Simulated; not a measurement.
Each is relaxed and computed with PBEsol in a plane-wave PAW code. Which is the only metal?
A) MgO, CsCl type
B) BAs, P6_422 (B on 3c, As on 3d)
C) CaO, CsCl type
D) TaAs, CsCl type

D, TaAs, CsCl type. TaAs: metal; CaO: gap 2.69 eV (indirect); MgO: gap 2.47 eV (indirect); BAs: gap 0.31 eV (indirect). Constructed cells (a structure type filled with these elements, in neither database checked): TaAs, CsCl type. Typed or built starts, not in the databases checked: BAs, P6_422 (B on 3c, As on 3d). Not the usual ambient phase: TaAs, CsCl type; CaO, CsCl type; MgO, CsCl type; BAs, P6_422 (B on 3c, As on 3d). Unstable at this level: CaO, CsCl type; MgO, CsCl type. All cells were relaxed under the symmetry of their starts (and spin orders); stability against distortions was not tested throughout. Rows with no word on spin ran without spin polarisation. Spin–orbit coupling is left out wherever it is not named.

Potentials: the earlier of the program's two PAW sets. The files were generated under PBE; for other functionals the program regenerates the frozen cores, and for LDA and PBEsol the local potential too.
